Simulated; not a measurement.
# Polymorphs of FeNi2

All numbers below come from DFT PBE, scalar-relativistic, plane waves, PAW. Settings: cutoff 420 eV, Γ-centred meshes spaced at most about 0.3 Å⁻¹, and about 0.25 Å⁻¹ or finer for metals (2π included), Gaussian smearing. Spin is collinear.

Formation energies are uncorrected and refer to the elements' standard structures at the same level.

These are static total energies at zero pressure. Larger cells and other orderings weren't all tried, so the list isn't exhaustive. Another magnetic order may lie lower.

Invented guesses and database cells were relaxed alike, and ends that match in structure, energy and magnetic state were merged. ΔE counts from the first row. Coordination counts all near atoms (those within 1.25 times the shortest distance at each site; a plus sign parts nearer from farther groups; a slash parts the counts of unlike sites). The ends were matched against large subsets of the Crystallography Open Database and the Materials Project, so a missing match doesn't prove that a structure is unreported.

```
#              reached from                type and space group  atoms  Å³/atom    coordination  ΔE (meV/atom)  gap on mesh (eV)           moments       in databases
1  a Materials Project cell  cubic Laves (C15), Fd-3m (No. 227)      6     11.7   Fe 16, Ni 6+6              0              0.00  parallel, 3.0 μB  Materials Project
2               random cell           fluorite, Fm-3m (No. 225)      3     13.2    Fe 8, Ni 4+6            270              0.00  parallel, 2.7 μB           no match
3               random cell                    P4/mmm (No. 123)      3     13.5  Fe 8+2, Ni 4+6            333              0.00  parallel, 2.8 μB           no match
4    rutile type (P4_2/mnm)          rutile, P4_2/mnm (No. 136)      6     15.2      Fe 6, Ni 4            877              0.00  parallel, 2.7 μB           no match
5               random cell                    P4/mmm (No. 123)      3     15.1    Fe 2, Ni 4/6            915              0.00  parallel, 3.0 μB           no match
```

The lowest: Space group Fd-3m (No. 227), cubic, a = 6.556 Å. Fe has 12 Ni at 2.72 Å and 4 Fe at 2.84 Å; Ni has 6 Ni at 2.32 Å and 6 Fe at 2.72 Å. Its energy over the elements is +0.11 eV/atom. It can't be a ground state, since the elements alone are lower. Materials Project cells can be hypothetical, and an observed structure of this formula, if there is one, may be missing.

```xyz
6
Lattice="0.0000 3.2780 3.2780 3.2780 0.0000 3.2780 3.2780 3.2780 0.0000" Properties=species:S:1:pos:R:3 pbc="T T T"
Fe    1.6390    1.6390    1.6390
Fe    0.0000    0.0000    0.0000
Ni    2.4585    2.4585    4.0975
Ni    2.4585    4.0975    2.4585
Ni    4.0975    2.4585    2.4585
Ni    4.0975    4.0975    4.0975
```

The second: Space group Fm-3m (No. 225), cubic, a = 5.414 Å. Fe is surrounded by 8 Ni at 2.34 Å; Ni has 4 Fe at 2.34 Å and 6 Ni at 2.71 Å. Counting all near atoms, the first has Fe 16, Ni 6+6 and the second has Fe 8, Ni 4+6. Cells relaxed within their symmetry can be saddle points.

```
CELL_PARAMETERS angstrom
0.00000 2.70698 2.70698
2.70698 0.00000 2.70698
2.70698 2.70698 0.00000
ATOMIC_POSITIONS crystal
Fe 0.00000 0.00000 0.00000
Ni 0.25000 0.25000 0.25000
Ni 0.75000 0.75000 0.75000
```

Some structure types and database cells were kept out of the candidates from the start, so a known form may be missing.
